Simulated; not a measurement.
Input:

CsPH$_{2}$O$_{4}$:
```
CELL_PARAMETERS angstrom
      4.91877     0.00000     0.00000
      0.00000     6.31068     0.00000
     -2.34660     0.00000     7.56176
ATOMIC_POSITIONS crystal
  Cs 0.25867 0.21800 0.73515
  Cs 0.74133 0.71800 0.26485
  H  0.04207 0.98411 0.02844
  H  0.95793 0.48411 0.97156
  H  0.67756 0.22454 0.35427
  H  0.32244 0.72454 0.64573
  P  0.21004 0.23081 0.23800
  P  0.78996 0.73081 0.76200
  O  0.21835 0.01880 0.13253
  O  0.78165 0.51880 0.86747
  O  0.20836 0.42128 0.12116
  O  0.79164 0.92128 0.87884
  O  0.02386 0.72432 0.67571
  O  0.97614 0.22432 0.32429
  O  0.50030 0.22166 0.39207
  O  0.49970 0.72166 0.60793
```

This is the r²SCAN-relaxed structure.

**Question.** All from r²SCAN in a plane-wave PAW code, unless another level is named. Give the Bader charges.

**Answer.** Cs +0.92, H +0.67, P +3.87, O -1.57 to -1.49 e.

Space group P2_1. The workflow started from a Materials Project entry (that database holds measured and hypothetical structures alike); the Crystallography Open Database files this formula in space group No. 4, but the cells were not matched. Its standing as an ambient phase is unchecked. Symmetry was held in the r²SCAN relaxation; its stability against distortions is not shown here. Spin–orbit coupling is left out wherever it is not named.

Potentials: the later of the program's two PAW sets.
